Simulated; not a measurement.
## CdIn single point

input.yaml

```yaml
crystal:
  lattice:
    - [4.212672, 0.0, 0.0]
    - [2.106336, -5.658284, 0.0]
    - [0.0, 0.0, -4.354573]
  atoms:
    - { symbol: In, position: [0.398, 0.204, 0.75] }
    - { symbol: In, position: [0.602, 0.796, 0.25] }
    - { symbol: Cd, position: [0.145, 0.71, 0.75] }
    - { symbol: Cd, position: [0.855, 0.29, 0.25] }
  symmetry: { tolerance: 0.0003 }
kpoints:
  mp_grid: { grid: [9, 9, 8], shift: [0, 0, 0] }
  band_path:
    path:
      - [0.0, 0.0, 0.0]
      - [0.0, -0.5, 0.0]
      - [0.43071235, -0.28464382, 0.0]
      - [0.56928765, 0.28464382, 0.0]
      - [0.0, 0.0, 0.0]
      - [0.0, 0.0, -0.5]
      - [0.56928765, 0.28464382, -0.5]
      - [0.43071235, -0.28464382, -0.5]
      - [0.0, -0.5, -0.5]
      - [0.0, -0.5, 0.0]
      - [0.0, 0.0, 0.0]
    npoints: 6
magnetization:
  spin_polarized: false
scf:
  occupations: { method: fermi_dirac }
  lower_state_search: "off"
  max_iter: 200
hamiltonian:
  pseudopotentials: { kind: paw }
  xc: pbe
basis:
  ecutwfc: 420
  fft_grid_basis: typed
output:
  forces: true
  stress: true
  eigenvalues: true
  bader: true
  populations: true
  elf: true
  write_potential: true
  volumetric_format: npy
  dos:
    e_range: [-12, 8]
    de: 0.05
    projected: { site_lists: { Cd: [Cd], In: [In] } }
checkpoint:
  read: saved_state
```

The run starts from an earlier solution of this cell. 

Output (shortened):

```
Pseudopotentials: kind: paw
Pseudopotential: In, paw, valence charge 13, recommended cutoff 420 eV (normal), In.paw
Pseudopotential: Cd, paw, valence charge 20, recommended cutoff 420 eV (normal), Cd.paw
Functional definition: PBE
  exchange = pbe_x(kappa = kappa, mu = beta*pi^2/3)
  correlation = pbe_c(beta = beta)
Crystal: 4 atoms, lattice volume = 103.798 Å³
Basis set: ecut = 420 eV, 2015 PW (Γ), exchange–correlation on 60×90×60 points (8 copies of the dense FFT grid, shifted against one another)
Bands: 40, of which v1, the nominal top of the filled ones, is band 33 counted from 1 (32 counted from 0)
Symmetry: 8 space group operations
Space group: Cmcm (ITA 63), of the structure as read, at distance tolerance 1.4e-3 Å
k-points: 125 of 648
Initial density: read from a saved state, or passed on in memory by an earlier SCF of this step, an earlier step, the calling program or the single point that the run made first
Functional: x = pbe(κ = 0.804, μ = 0.2195), c = pbe(β = 0.0667)
SCF iter   1: F=—  Δρ=1.09e-3  dr2=3.72e-3
SCF iter   2: F=—  Δρ=7.41e-4  dr2=1.73e-3
SCF iter   3: F=—  Δρ=1.43e-4  dr2=3.34e-5
SCF iter   4: F=—  Δρ=6.26e-5  dr2=5.32e-6
SCF iter   5: F=—  Δρ=2.27e-5  dr2=8.72e-7
SCF iter   6: F=—  Δρ=8.31e-6  dr2=1.20e-7
SCF iter   7: F=-27704.2243 eV  Δρ=2.73e-6  dr2=1.21e-8
Free energy (F): -27704.2243 eV
Harris-Foulkes:  -27704.2243 eV  (|F-HF|=3.49e-10)
Internal energy: -27704.1617 eV  (E = F + TS)
E sigma→0 (E₀):  -27704.1930 eV
Entropy (-TS):   -0.0625 eV (-15.634 meV/atom)
Fermi energy:    10.8820 eV
--- Per-component energies (eV) ---
  E_band       = -961.3896
  E_kinetic    = 1493.5200
  E_local      = -8985.0348  (includes V_loc(G=0)·N_el)
  E_nonlocal   = 795.9982
  E_hartree    = 4027.3140
  E_xc         = -785.6056
  E_vxc        = -643.5166  (∫ρ·V_xc dr)
  E_paw        = -16469.6753  (= ΣΔE_a)
  E_vpaw       = -1676.9846  (= ΣTr[D̂ρ^β])
  E_aug_tail   = 0.0000  (compensation charges beyond the density's cutoff)
  E_ewald      = -7780.6783
  E_smearing   = -0.0625  (= −TS)
--- Stress (GPa, compression-positive) ---
        0.9021       0.0000       0.0000
        0.0000       2.8996       0.0000
        0.0000       0.0000       1.4310
  P = ⅓ Tr σ = 1.7442 GPa (17.442 kbar)
--- Löwdin populations: 4 sites ---
  site symbol       q [e]
     0     In     13.9608
     1     In     13.9608
     2     Cd     18.9077
     3     Cd     18.9077
  spilling = 0.0040 (of n_electrons = 66.0000)
--- Bader charges: 4 sites ---
  site symbol  charge [e]  shift [e]
     0     In      0.0337     0.0000
     1     In      0.0337     0.0000
     2     Cd     -0.0337     0.0000
     3     Cd     -0.0337     0.0000
```

Origin: a known structure type with other elements, at an estimated volume, so it need not be a known compound.

Run time: the run behind this (4 atoms in its input) took 63 s of wall time on one thread (processor not recorded). The program was a development build.
